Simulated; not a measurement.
Cs₂PdBr₆:
```
CELL_PARAMETERS angstrom
      0.00000     5.38491     5.38491
      5.38491     0.00000     5.38491
      5.38491     5.38491     0.00000
ATOMIC_POSITIONS crystal
  Cs 0.25000 0.25000 0.25000
  Cs 0.75000 0.75000 0.75000
  Pd 0.00000 0.00000 0.00000
  Br 0.76821 0.23179 0.23179
  Br 0.23179 0.76821 0.76821
  Br 0.23179 0.76821 0.23179
  Br 0.76821 0.23179 0.76821
  Br 0.23179 0.23179 0.76821
  Br 0.76821 0.76821 0.23179
```

Relaxed with r²SCAN.

Q: Give charges and volumes of the independent atoms from Bader basins, r²SCAN (plane waves, PAW).

A: 

```json
[
 {"atom": "Cs1", "Bader charge (e)": "+0.86", "Bader volume (Å³)": "37.5"},
 {"atom": "Pd3", "Bader charge (e)": "+0.73", "Bader volume (Å³)": "14.2"},
 {"atom": "Br4", "Bader charge (e)": "-0.41", "Bader volume (Å³)": "36.8"}
]
```

Space group Fm-3m. The workflow started from a Materials Project entry (that database holds measured and hypothetical structures alike); the Crystallography Open Database copy checked does not list it. Its standing as an ambient phase is unchecked. Symmetry was held in the r²SCAN relaxation; whether a distortion lowers the energy is not shown. The run is not spin-polarised. Scalar-relativistic: spin–orbit coupling is off unless named, which matters more the heavier the elements.

Potentials: the later of the program's two PAW sets.
